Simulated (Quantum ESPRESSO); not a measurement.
pw.x input (Quantum ESPRESSO 7.5; PBE, PseudoDojo stringent norm-conserving files, scalar-relativistic):

```
&CONTROL
  calculation = 'scf'
  pseudo_dir = './pseudo'
  outdir = './out'
  tprnfor = .true.
  tstress = .true.
/
&SYSTEM
  ibrav = 0
  nat = 4
  ntyp = 3
  ecutwfc = 114.0
  ecutrho = 456.0
  occupations = 'smearing'
  smearing = 'fd'
  degauss = 0.002
  nbnd = 21
/
&ELECTRONS
  conv_thr = 4e-10
/
ATOMIC_SPECIES
N 14.0070 N.upf
Al 26.9815 Al.upf
Ga 69.7230 Ga.upf
CELL_PARAMETERS angstrom
  3.146650766849   0.000000000000   0.000000000000
 -1.573325383425   2.725079500929   0.000000000000
  0.000000000000   0.000000000000   5.098230196000
ATOMIC_POSITIONS crystal
N   0.666666667000   0.333333333000   0.112526542800
N   0.000000000333   0.000000000000   0.627145719100
Al   0.000000000333   0.000000000000   0.999514120800
Ga   0.666666667000   0.333333333000   0.497203617300
K_POINTS automatic
12 12 6 0 0 0
```

End of the output:

```
     total energy              =    -543.05995015 Ry
     estimated scf accuracy    <       0.00000392 Ry
     total energy              =    -543.05995091 Ry
     estimated scf accuracy    <       0.00000001 Ry
     total energy              =    -543.05995092 Ry
     estimated scf accuracy    <          9.5E-09 Ry
[...]
     the Fermi energy is    10.8654 ev
!    total energy              =    -543.05995092 Ry
     estimated scf accuracy    <          2.6E-10 Ry
     smearing contrib. (-TS)   =       0.00000000 Ry
     internal energy E=F+TS    =    -543.05995092 Ry
     The total energy is F=E-TS. E is the sum of the following terms:
     one-electron contribution =    -486.60206620 Ry
     hartree contribution      =     253.35796237 Ry
     xc contribution           =     -66.45923954 Ry
     ewald contribution        =    -243.35660755 Ry
     convergence has been achieved in  11 iterations
     Forces acting on atoms (cartesian axes, Ry/au):
     atom    1 type  1   force =     0.00000000    0.00000000   -0.00402519
     atom    2 type  1   force =     0.00000000    0.00000000    0.00441041
     atom    3 type  2   force =     0.00000000    0.00000000   -0.00082296
     atom    4 type  3   force =     0.00000000    0.00000000    0.00043774
     Total force =     0.006043     Total SCF correction =     0.000045
     Computing stress (Cartesian axis) and pressure
          total   stress  (Ry/bohr**3)                   (kbar)     P=       44.33
   0.00030152   0.00000000   0.00000000           44.36        0.00        0.00
   0.00000000   0.00030152   0.00000000            0.00       44.36        0.00
   0.00000000   0.00000000   0.00030107            0.00        0.00       44.29
```
In a gapped system the printed Fermi energy is only some level inside the gap.

Spin-orbit coupling is not included.

Geometry relaxed with PBEsol.
